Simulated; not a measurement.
Consider the following.

Sb:
```
Sb
1.0
    2.19524     1.26742     1.79695
   -2.19524     1.26742     1.79695
    0.00000    -2.53484     1.79695
Sb
1
Direct
  0.00000   0.00000   0.00000
```

This is the PBE-relaxed structure.

### Question
All from PBE in a plane-wave PAW code, unless another level is named. Estimate the electronic character.

### Answer
metallic (no gap).

### Question
Next, the density of states at the Fermi level?

### Answer
0.51 states/eV per atom (mean over ±0.08 eV).

Space group R-3m (simple rhombohedral). The cell is a constructed one: a structure type filled with these elements. Its sites differ from those of the usual phase in this space group: another stacking or structure type. The PBE relaxation kept the symmetry of its start; its stability against distortions is not shown here. The volume moved by -32 % from the start of the relaxation. Spin–orbit coupling is left out wherever it is not named.

Potentials: the later of the program's two PAW sets.
